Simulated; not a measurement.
Is this MgZn3S4 stable against decomposition?

All numbers below come from an electronic-structure code, DFT PBE, scalar-relativistic, plane waves, PAW. Settings: cutoff 420 eV, Γ-centred meshes spaced at most about 0.3 Å⁻¹, and about 0.25 Å⁻¹ or finer for metals (2π included), Gaussian smearing. No spin polarisation.

The zero of energy is the elements' standard structures at the same level; no fitted shifts are applied.

Temperature and zero-point effects are left out. The reference form of S is held partly by dispersion forces, which this level lacks.

The competitors are the elements and 13 reference phases of this chemical system (from databases or known types, among them Mg2Zn, Mg2Zn11, Mg3Zn, Mg5Zn, MgS, MgS2, MgS3, MgZn), relaxed at the same level; some compounds that the Crystallography Open Database lists (Mg21Zn25, Mg4Zn7) aren't among them, so the margin is a lower bound.

The candidate was reached from: Mg and Zn ordered on rock salt sites.

```cif
data_structure
_symmetry_space_group_name_H-M 'I4/mmm'
_symmetry_Int_Tables_number 139
_cell_length_a 5.1468
_cell_length_b 5.1468
_cell_length_c 10.2501
_cell_angle_alpha 90.000
_cell_angle_beta 90.000
_cell_angle_gamma 90.000
_cell_volume 271.52
loop_
_atom_site_label
_atom_site_type_symbol
_atom_site_symmetry_multiplicity
_atom_site_Wyckoff_symbol
_atom_site_fract_x
_atom_site_fract_y
_atom_site_fract_z
_atom_site_occupancy
Mg1 Mg 2 b 0.50000 0.50000 0.00000 1
Zn1 Zn 4 d 0.00000 0.50000 0.25000 1
Zn2 Zn 2 a 0.00000 0.00000 0.00000 1
S1 S 4 c 0.00000 0.50000 0.00000 1
S2 S 4 e 0.00000 0.00000 0.24432 1
```

Question: Into what would it decompose?

Answer: Its formation energy is -0.732 eV/atom. The lowest competing mixture at this composition is this:

| phase | space group | source | share of atoms | ΔE_f (eV/atom) |
| --- | --- | --- | --- | --- |
| MgS | Fm-3m (No. 225) | textbook type | 0.2500 | -1.444 |
| ZnS | F-43m (No. 216) | COD | 0.7500 | -0.822 |

The mixture lies at -0.977 eV/atom, and the candidate lies at least 0.24 eV/atom above it (0.25 eV/atom from unrounded values). The candidate matches no cell in the subsets of the Crystallography Open Database and the Materials Project at hand. The margin is far too high for a likely synthesis.
